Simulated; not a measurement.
Input:

NaSnN:
```yaml
crystal:
  lattice:
    - [3.33150, 0.00000, 0.00000]
    - [-1.66575, 2.88516, 0.00000]
    - [0.00000, 0.00000, 10.88102]
  atoms:
    - { symbol: Sn, position: [0.00000, 0.00000, 0.00114] }
    - { symbol: Sn, position: [0.00000, 0.00000, 0.50114] }
    - { symbol: Na, position: [0.33333, 0.66667, 0.24440] }
    - { symbol: Na, position: [0.66667, 0.33333, 0.74440] }
    - { symbol: N, position: [0.66667, 0.33333, 0.09910] }
    - { symbol: N, position: [0.33333, 0.66667, 0.59910] }
```

This is the r²SCAN-relaxed structure. x, y and z are the axes in which the lattice vectors are written.

**Question.** All from plane-wave PAW r²SCAN, unless another level is named. Predict the Poisson's ratio.

**Answer.** 0.25.

**Question.** Next, the piezoelectric stress constants (proper, relaxed ions, C/m²)?

**Answer.** e15 = e24 = -0.44, e31 = e32 = -0.10, e33 = -0.36.

**Question.** Predict the elastic constants (relaxed ions, GPa).

**Answer.** C11 = 166, C12 = 39.6, C13 = 14.6, C33 = 92.9, C44 = 17.0.

Space group P6_3mc. The workflow started from an entry of the Crystallography Open Database (COD, 220 K). Whether it is the stable phase at ambient conditions was not checked. Symmetry was held in the r²SCAN relaxation; whether a distortion lowers the energy is not shown. Scalar-relativistic: spin–orbit coupling is off unless named, which matters more the heavier the elements.

Potentials: the later of the program's two PAW sets.
